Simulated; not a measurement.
The cell whose phonons are given is a generated cell of Al: the first start was made by placing the elements on the sites of a structure type, and the end was not matched to a known phase here, so it may be hypothetical. Known forms of Al include space group No. 225.

Phonons of a relaxed structure of Al by density-functional perturbation theory (low response-accuracy setting, no LO–TO term) at Γ and zone-boundary points with q components 0 or ½ of the primitive reciprocal vectors. These are r2SCAN (plane waves to 500 eV, PAW, scalar-relativistic) values and carry that method's errors. Γ-centred k-mesh 16×16×16, Fermi–Dirac smearing 0.05 eV. The values are rounded to 5 cm⁻¹; in metals and narrow-gap cells they move by 10 % and more with mesh and smearing.

```
Al
1.0
   -1.59409     1.59409     1.59409
    1.59409    -1.59409     1.59409
    1.59409     1.59409    -1.59409
Al
1
Cartesian
  0.00000   0.00000   0.00000
```

Space group Im-3m (No. 229), bcc (W type).

### Question
Are there soft modes? Where, and how strong?

### Answer
It is dynamically unstable: imaginary modes at N (½, 0, 0) (115i cm⁻¹).

### Question
Give the phonon wavenumbers.

### Answer
```tsv
q	wavenumbers (cm⁻¹; i marks imaginary)
Γ	0 (×3)
N (½, 0, 0)	115i, 230, 335
H (½, ½, ½)	310 (×3)
```

### Question
The atoms are displaced along the most unstable mode at N (½, 0, 0) (largest move 0.15 Å) and cell and atoms are relaxed. What results?

### Answer
The pattern moves Al by 1.00 (largest amplitude of each element, relative to the largest of all) and lowers the symmetry to Cmcm (No. 63) in a cell of 2 atoms. On relaxation it does not go back: it reaches Cmcm (No. 63) at a tolerance of 0.01 Å, P6₃/mmc (No. 194) at 0.1 Å, 0.07 eV/atom below the parent; volume -1.2 %.

```cif
data_Al4
_chemical_formula_sum 'Al4'
_space_group_name_H-M_alt 'Cmcm'
_space_group_IT_number 63
_space_group_name_Hall '-C 2c 2'
_cell_length_a 2.81485
_cell_length_b 4.89079
_cell_length_c 4.65067
_cell_angle_alpha 90.000
_cell_angle_beta 90.000
_cell_angle_gamma 90.000
loop_
_atom_site_label
_atom_site_type_symbol
_atom_site_symmetry_multiplicity
_atom_site_Wyckoff_symbol
_atom_site_fract_x
_atom_site_fract_y
_atom_site_fract_z
_atom_site_occupancy
Al1 Al 4 c 0.00000 0.16673 0.25000 1
```
(The calculation used a cell of 2 atoms; values per cell refer to that cell.)

No spin polarisation in the result.
